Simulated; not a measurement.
GaS (beta-GaS type, space group P6_3/mmc), sliding energy of a bilayer

A bilayer cut from bulk GaS (beta-GaS type, space group P6_3/mmc), in the bulk's stacking and in-plane cell, with 15 Å of vacuum. The upper layer (atoms 5 to 8) slides over the lower.

```
CELL_PARAMETERS angstrom
      3.59064     0.00000     0.00000
      1.79532     3.10958     0.00000
      0.00000     0.00000    27.34811
ATOMIC_POSITIONS crystal
  S  0.33333 0.33333 0.27380
  Ga 0.66667 0.66667 0.31373
  Ga 0.66667 0.66667 0.40328
  S  0.33333 0.33333 0.44308
  S  0.66667 0.66667 0.55692
  Ga 0.33333 0.33333 0.59672
  Ga 0.33333 0.33333 0.68627
  S  0.66667 0.66667 0.72620
```

In-plane vectors a = (3.591, 0.000) Å, b = (1.795, 3.110) Å, area 11.17 Å². The shift is s times the vector a (length 3.591 Å), so s = 1 restores the start. Atoms relax along the normal only. γ = [E(shift) − E(0)] / area.

Method: PBE-D3(BJ) (plane waves to 420 eV, PAW, scalar-relativistic). k mesh 11×11×1 (Γ-centred), Fermi-Dirac smearing 0.05 eV. Energies are extrapolated to zero smearing. Forces were relaxed to 0.02 eV/Å only, which leaves the soft interlayer gap uncertain by some hundredths of an Å. GaS was relaxed with its symmetry unable to fall. The zero of γ is zero shift.

```
shift (Å)  γ (mJ/m²)  gap between the layers (Å)
---------  ---------  --------------------------
0.000            0.0                        3.11
0.299            5.9                        3.17
0.598           19.4                        3.23
0.898           35.0                        3.28
1.197           48.0                        3.40
1.496           55.9                        3.43
1.795           58.7                        3.45
2.095           55.9                        3.43
2.394           48.0                        3.40
2.693           35.0                        3.28
2.992           19.4                        3.23
3.291            5.9                        3.17
```

Read from the data:

The highest computed γ on the line comes out as 58.7 mJ/m². The steepest slope dγ/d(shift) before the first maximum (spline) is 0.53 GPa and the rise of the interlayer gap from the lowest to the highest point comes out as 0.3 Å. Position of the highest point: s = 0.500. Local minima between the ends: no computed point is one. Stacking at the highest point: no atom directly above another. Stacking at the lowest point: s = 0.000, Ga above S, S above Ga.

(The slope of γ gives the shear force per area between the displaced halves; near zero shift its curvature is an elastic stiffness.)
